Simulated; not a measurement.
ScIr, DFT, PBEsol, PAW with the program's default frozen-core files, scalar-relativistic, run on 1 thread of Arm Neoverse V2 on a shared host.

The cell comes from COD entry 1537629, which wasn't checked; take it as a given geometry. The listed cell was then made from it by scaling, straining or moving an atom.

Command: `dft run input.yaml --threads 1 --pin off --max-ram 3072MiB --backend cpu --events-out ev --progress --plain --runs-dir out`

```yaml
crystal:
  lattice:
    - [3.27012, 0.0, 0.0]
    - [0.0, 3.27012, 0.0]
    - [0.0, 0.0, 3.206]
  atoms:
    - { symbol: Sc, position: [0.5, 0.5, 0.5] }
    - { symbol: Ir, position: [0.0, 0.0, 0.0] }
kpoints:
  mp_grid: { grid: [11, 11, 11] }
scf:
  occupations: { method: fermi_dirac, width: 0.05 }
hamiltonian:
  xc: pbesol
  pseudopotentials: { kind: paw }
output:
  forces: true
  stress: true
  eigenvalues: true
  efg: { contact_densities: true }
  write_density: true
  write_potential: true
  elf: true
  volumetric_format: npy
```

Question: How large is the problem that the program sets up?

Answer: 126 irreducible k-points, 683 plane waves at Γ, 18 bands.

Question: About how long does it take, and how much memory does it use?

Answer: 6.4 s of wall time for 6 SCF iterations, with a peak of 0.43 GiB. Times on shared machines scatter by tens of per cent.

Question: And the same cell and mesh by crystal-made all-electron datasets, asked for forces, stress, eigenvalues, efg, on the same hardware?

Answer: 16 s, peak memory 0.55 GiB.
